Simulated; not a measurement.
A starting guess for LaN:

```
CELL_PARAMETERS angstrom
      0.00000     2.83964     2.83964
      2.83964     0.00000     2.83964
      2.83964     2.83964     0.00000
ATOMIC_POSITIONS crystal
  N  0.25000 0.25000 0.25000
  La 0.00000 0.00000 0.00000
```

Task: What pressure does r²SCAN in a plane-wave PAW code find here?

Result: -3.3 GPa.

Task: Cell and atoms are relaxed under the start's symmetry. What changes?

Result: The volume shrinks by 3.9 % and the energy changes by -10 meV/atom; space group F-43m. Structure at the end of this first relaxation, on a coarse k-mesh:
```
CELL_PARAMETERS angstrom
      0.00000     2.80220     2.80220
      2.80220     0.00000     2.80220
      2.80220     2.80220     0.00000
ATOMIC_POSITIONS crystal
  N  0.25000 0.25000 0.25000
  La 0.00000 0.00000 0.00000
```

The start of the workflow was typed in or built on a structure type; neither database checked (COD, Materials Project) lists it. COD files the formula under space group No. 225, so this cell is another polymorph or a model. Whether it is the stable phase at ambient conditions was not checked. Symmetry was held in the r²SCAN relaxation; whether a distortion lowers the energy is not shown. Scalar-relativistic: spin–orbit coupling is off unless named, which matters more the heavier the elements.

Potentials: the later of the program's two PAW sets.
